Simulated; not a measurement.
A: GeSe (rock salt), a = b = c = 5.561 Å, α = β = γ = 90.00°
B: MgS (rock salt), a = b = c = 5.182 Å, α = β = γ = 90.00°
C: BiAu2 (cubic Laves, MgCu2 type), a = 7.945 Å, b = 7.945 Å, c = 7.945 Å, α = 90.00°, β = 90.00°, γ = 90.00°
D: Zr3N4 (space group Fd-3m), a = b = c = 9.083 Å, α = β = γ = 90.00°

Scan: energy against volume (even scaling of the relaxed cell, symmetry kept). One method and one kind of scan serve all of them; meshes and ranges differ. All were relaxed with their symmetry unable to fall. Spin-orbit coupling is left out. The relaxation of MgS began in P3_121 and ended in this group. This structure of GeSe comes from the Materials Project and wasn't matched to a measured cell, so whether it has been observed is unchecked; the measured ambient cells at hand have space group No. 62. This structure of Zr3N4 comes from the Materials Project and wasn't matched to a measured cell, so whether it has been observed is unchecked; the measured ambient cells at hand have space group No. 220. Zr3N4 is run without spin polarisation.

**Question.** Put the candidates in order of bulk modulus (fitted), lowest first, for PBEsol (plane waves to 420 eV, PAW, scalar-relativistic).

**Answer.** A (66.4 GPa), B (78.1 GPa), C (122 GPa), D (217 GPa)

(Under strain, the slope of the energy per volume gives the stress and its curvature an elastic modulus.)
